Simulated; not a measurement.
According to r²SCAN+D4 in a plane-wave PAW code, BN in the hexagonal phase (P6_3mc; Pearson symbol hP12) relaxes to a = 2.498 Å, c = 19.778 Å. B on 2a has 3 nearest neighbours from 1.44 Å (trigonal planar); N on 2b has 3 nearest neighbours from 1.44 Å (trigonal planar); B on 2b has 3 nearest neighbours from 1.44 Å (trigonal planar); N on 2b has 3 nearest neighbours from 1.44 Å (trigonal planar). Against the elements it lies at -1.38 eV/atom, with no fitted shifts.

The Kohn–Sham gap is 4.70 eV (indirect). The valence maximum lies on the K–Γ line, 7 % of the way from K and the conduction minimum at M (3 equivalent valleys). The screened hybrid HSE06 puts the gap at 5.46 eV. Electrons at the band edge weigh 0.25, 0.99, 2.3 mₑ (principal values). The hole mass is 0.66, 3.1, 5.3 mₑ (principal values).

The bulk modulus is 318 kbar. The relaxed-ion elastic constants in GPa are C11 = 924, C12 = 202, C13 = -1.1, C33 = 33.6, C44 = 5.7. Bader charges are B +2.30, N -2.30 e.

The start of the workflow was typed in or built on a structure type. Its sites differ from those of the usual phase in this space group: another stacking or structure type. Symmetry was held in the r²SCAN+D4 relaxation; whether a distortion lowers the energy is not shown. The references are the lowest solids computed at this level, not always the standard phases (solids in place of the gases).

Potentials: the earlier of the program's two PAW sets. The files were generated under PBE; for other functionals the program regenerates the frozen cores, and for LDA and PBEsol the local potential too.
